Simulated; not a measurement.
Calculated with an electronic-structure code: Rb2ZrS6, settings compared

The command:

```bash
dft run input.yaml --threads 1 --pin off --max-ram 2560MiB --backend cpu --events-out ev --progress --plain --runs-dir out
```

The input file (plane waves):

```yaml
crystal:
  lattice:
    - [0.0, 5.008639, 5.008639]
    - [5.008639, 0.0, 5.008639]
    - [5.008639, 5.008639, 0.0]
  atoms:
    - { symbol: Zr, position: [0.0, 0.0, 0.0] }
    - { symbol: Rb, position: [0.25, 0.25, 0.25] }
    - { symbol: Rb, position: [0.75, 0.75, 0.75] }
    - { symbol: S, position: [0.765, 0.235, 0.235] }
    - { symbol: S, position: [0.235, 0.765, 0.235] }
    - { symbol: S, position: [0.235, 0.765, 0.765] }
    - { symbol: S, position: [0.765, 0.235, 0.765] }
    - { symbol: S, position: [0.235, 0.235, 0.765] }
    - { symbol: S, position: [0.765, 0.765, 0.235] }
  symmetry: { tolerance: 0.0003 }
kpoints:
  mp_grid: { grid: [3, 3, 3], shift: [0, 0, 0] }
magnetization:
  spin_polarized: false
scf:
  occupations: { method: methfessel_paxton, width: 0.0689 }
hamiltonian:
  pseudopotentials: { kind: paw }
  xc: r2scan
basis:
  ecutwfc: 500
output:
  forces: true
  stress: true
  eigenvalues: true
```

Origin of the cell: a known structure type with other elements, at an estimated volume, so it need not be a known compound.

Output of this run (shortened):

```
Pseudopotentials: kind: paw
Pseudopotential: Zr, paw, valence charge 12, recommended cutoff 500 eV (meta_gga), Zr.paw
Pseudopotential: Rb, paw, valence charge 9, recommended cutoff 500 eV (meta_gga), Rb.paw
Pseudopotential: S, paw, valence charge 6, recommended cutoff 500 eV (meta_gga), S.paw
Functional definition: r2SCAN
  exchange = r2scan_x(k0 = k0, k1 = k1, a1 = a1)
  correlation = r2scan_c
Crystal: 9 atoms, lattice volume = 251.298 Å³
Basis set: ecut = 500 eV, 6375 PW (Γ), exchange–correlation on 216×216×216 points (64 copies of the dense FFT grid, shifted against one another)
Bands: 42, of which v1, the nominal top of the filled ones, is band 33 counted from 1 (32 counted from 0)
Symmetry: 48 space group operations
[… 11 lines left out …]
Initial density: superposition of atomic densities (neutral atoms: chi_scale 0, normalization atom), corrected by the library's trained network
Functional: x = r2scan, c = r2scan; τ floored in thin density (d = 2e-4 eV/Å³)
SCF iter   1: F=—  HF=-16188.985759 eV  Δρ=4.96e-3  dr2=7.45e-2  dr2_τ=5.74e-2  defer=5
SCF iter   2: F=—  HF=-16189.055956 eV  S|Δr|=    0.00e0  Δρ=2.60e-3  dr2=1.22e-2  dr2_τ=1.03e-3  defer=10
SCF iter   3: F=—  HF=-16189.055845 eV  S|Δr|=    0.00e0  Δρ=6.86e-4  dr2=9.93e-4  dr2_τ=6.49e-5  defer=2
SCF iter   4: F=—  HF=-16189.056013 eV  S|Δr|=    0.00e0  Δρ=1.54e-4  dr2=8.84e-5  dr2_τ=1.10e-5  defer=2
SCF iter   5: F=—  HF=-16189.055940 eV  S|Δr|=    0.00e0  Δρ=4.85e-5  dr2=8.09e-6  dr2_τ=8.24e-7  defer=2
SCF iter   6: F=—  HF=-16189.055943 eV  S|Δr|=    0.00e0  Δρ=9.42e-6  dr2=2.11e-7  dr2_τ=5.24e-8  defer=2
SCF iter   7: F=-16189.055944 eV  HF=-16189.055944 eV  S|Δr|=    0.00e0  Δρ=2.41e-6  dr2=1.63e-8  dr2_τ=1.47e-9
SCF 1 converged in 7 iterations: F = -16189.055944 eV  dr2 = 1.63e-8
SCF converged after 7 iterations
Stability not checked: this state was not tested for a lower state beside it, because cold or Methfessel-Paxton smearing, or corrected tetrahedra, fill the levels in a way that the test cannot read (fill_not_monotonic; […]
Free energy (F): -16189.055944 eV
Harris-Foulkes:  -16189.055944 eV  (|F-HF|=3.15e-9)
Internal energy: -16189.044694 eV  (E = F + TS)
E sigma→0 (E₀):  -16189.053131 eV
Entropy (-TS):   -0.011250 eV (-1.250 meV/atom)
Fermi energy:    3.751134 eV
--- Per-component energies (eV) ---
  E_band       = -431.851705
  E_kinetic    = 1356.988137
  E_local      = -3220.759725  (includes V_loc(G=0)·N_el)
  E_nonlocal   = 593.683835
  E_hartree    = 1020.896273
  E_xc         = -950.806897
  E_vxc        = -1074.977948  (∫ρ·V_xc dr)
  E_paw        = -11896.648395  (= ΣΔE_a)
  E_vpaw       = -185.372773  (= ΣTr[D̂ρ^β])
  E_aug_tail   = 0.000014  (compensation charges beyond the density's cutoff)
  E_vtau       = 56.795828  (kinetic-family band-sum trace: ∫τ·v_τ [+ j·A + Jᵃ·Aᵃ] dr)
  E_ewald      = -3091.280738
  E_core_change = -1.117197  (= ΣΔE_core)
  E_smearing   = -0.011250  (= −TS)
  Σ components = -16189.055944   (vs F -16189.055944, Δ=0.00e0)
--- Forces (eV/Å), atoms counted from 1 ---
[… 4 lines left out …]
  atom   5  S     -0.000000     2.281630     0.000000
  atom   6  S     -2.281630    -0.000000    -0.000000
  atom   7  S      0.000000    -2.281630     0.000000
  atom   8  S      0.000000    -0.000000     2.281630
  atom   9  S     -0.000000     0.000000    -2.281630
  max |Σ_I F_I| component: 8.88e-16 eV/Å
--- Stress (GPa, compression-positive) ---
        4.206171       0.000000      -0.000000
       -0.000000       4.206171       0.000000
        0.000000      -0.000000       4.206171
  P = ⅓ Tr σ = 4.2062 GPa (42.062 kbar)
```

The same input was run again with these changes:

1. `hamiltonian.xc` r2scan → lda; `hamiltonian.hubbard` default → { sites: [{ species: Zr, l: d, u_eff: 3.0 }], double_counting: fll }
2. `kpoints.mp_grid.shift` [0, 0, 0] → [0.5, 0.5, 0.5]; `total_charge` default → 1
3. `kpoints.mp_grid.grid` [3, 3, 3] → [1, 1, 1]; `hamiltonian.pseudopotentials` { kind: paw } → { kind: paw, source: jth }
4. `scf.mixing` default → { algorithm: anderson, beta: 1.0, ndim: 1, preconditioner: none }; `scf.max_iter` default → 60

```tsv
run	end	SCF iterations	P (GPa)	max force component (eV/Å)	moment (μB)	ΔE(σ→0) (meV/atom)
base	converged	7	4.21	2.282	–	0
1	converged	9	1.61	2.080	–	–
2	converged	9	–	2.044	–	–
3	converged	10	10.87	1.943	–	–
4	SCF not converged	60	–	–	–	–
```

Energies are compared only where functional, datasets, charge and starting cell are the same.

Not properties of the system: run 3 (too coarse or loose: `kpoints.mp_grid.grid` = [1, 1, 1]).

Caveats of the base run: no moments, though an odd count or open d shells may carry them; the k mesh is coarse if the cell is a metal.

Run 2: charged cell with a uniform background, whose pressure depends on convention; the k mesh keeps only part of the crystal's symmetry.
Run 3: the cutoff lies below the datasets' advice.

The base run took 4 s on 1 thread of AMD EPYC 9R45 (Zen 5), with other jobs on the host, peak memory 1.2 GiB, from the program's own first density.
